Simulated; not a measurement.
NbIr in space group Pmma (No. 51; Ir on 2e, Nb on 2f), DFT-PBEsol with PAW potentials, all energies at zero smearing, with the estimated change up to a 700 eV cutoff added, with one set of potentials and settings (totals compare only within such a set). Cell of 4 atoms (2 Ir, 2 Nb): -32593.869 eV.

```csv
element,reference phase,E (eV/atom)
Ir,"Fm-3m, 1 atoms in the cell",-11800.4472
Nb,"Im-3m, 1 atoms in the cell",-4495.4840
```

Formation energy per atom, worked out: (-32593.869 − 2×(-11800.4472) − 2×(-4495.4840))/4 = -0.502 eV/atom (-48 kJ per mol of atoms), at 0 K, without zero-point energy or fitted corrections.

The start of the workflow was typed in or built on a structure type; the Crystallography Open Database copy checked does not list it. COD files the formula under space group No. 123, so this cell is another polymorph or a model. Whether it is the stable phase at ambient conditions was not checked. The cell was relaxed with PBEsol under the symmetry of its start; its stability against distortions is not shown here. The run is not spin-polarised. The references are the lowest solids computed at this level, not always the standard phases. Scalar-relativistic: spin–orbit coupling is off unless named, which matters more the heavier the elements.

Potentials: the earlier of the program's two PAW sets. The files were generated under PBE; for other functionals the program regenerates the frozen cores, and for LDA and PBEsol the local potential too.
